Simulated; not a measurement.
LaAlO₃:
```
CELL_PARAMETERS angstrom
      3.77152     0.00000     0.00000
      0.00000     3.77152     0.00000
      0.00000     0.00000     3.77152
ATOMIC_POSITIONS crystal
  La 0.50000 0.50000 0.50000
  Al 0.00000 0.00000 0.00000
  O  0.00000 0.50000 0.00000
  O  0.50000 0.00000 0.00000
  O  0.00000 0.00000 0.50000
```

Plane-wave PAW PBEsol gives a gap of 3.45 eV without spin–orbit coupling, maximum at R, minimum at Γ.

Problem. What happens when spin–orbit coupling is switched on?

Solution. The gap shrinks by 0.01 eV, to 3.44 eV; maximum at R, minimum at Γ.

Problem. Give the electron effective mass with spin–orbit coupling, band 1 of 2 at the edge.

Solution. 0.65 along [100], 0.58 along [110], 0.54 along [111] (mₑ).

Problem. Give the electron effective mass with spin–orbit coupling, band 2 of 2 at the edge.

Solution. 0.45 along [100], 0.49 along [110], 0.52 along [111] (mₑ).

Space group Pm-3m (cubic perovskite). This is a known high-temperature phase of the composition, computed here at zero pressure and temperature. The cell was relaxed with PBEsol under the symmetry of its start. At this level the phase is dynamically unstable (imaginary phonons).

Potentials: the earlier of the program's two PAW sets. The files were generated under PBE; for other functionals the program regenerates the frozen cores, and for LDA and PBEsol the local potential too.
